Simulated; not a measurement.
Li₃Sb in space group P6_3/mmc (No. 194; Li on 4f, Li on 2b, Sb on 2c) at seven volumes, the unnamed program at the r²SCAN level (PAW), shape and atoms relaxed at each. One row is withheld.

```json
[
 {"V (Å³/atom)": "17.964", "P (GPa)": "3.32"},
 {"V (Å³/atom)": "18.556", "P (GPa)": "?"},
 {"V (Å³/atom)": "19.148", "P (GPa)": "0.95"},
 {"V (Å³/atom)": "19.741", "P (GPa)": "0.00"},
 {"V (Å³/atom)": "20.333", "P (GPa)": "-0.82"},
 {"V (Å³/atom)": "20.925", "P (GPa)": "-1.54"},
 {"V (Å³/atom)": "21.517", "P (GPa)": "-2.16"}
]
```

Question: Fit the shown pressures and predict the withheld one.

Answer: P = (3/2)B₀(x^(7/2) − x^(5/2))[1 + (3/4)(B′ − 4)(x − 1)] with x = (V₀/V)^(2/3). Least squares on the six rows gives V₀ = 19.741 Å³/atom, B₀ = 29.5 GPa, B′ = 3.76. At V = 18.556, x = 1.0421 and P = 2.05 GPa. The run itself gave 2.05 GPa.

The first step of the workflow began from a Materials Project structure, measured or hypothetical; the Crystallography Open Database files this formula in space group No. 194, but the cells were not matched. Whether it is the stable phase at ambient conditions was not checked. Symmetry was held in the r²SCAN relaxation; its stability against distortions is not shown here. Spin–orbit coupling is left out wherever it is not named.

Potentials: the later of the program's two PAW sets.
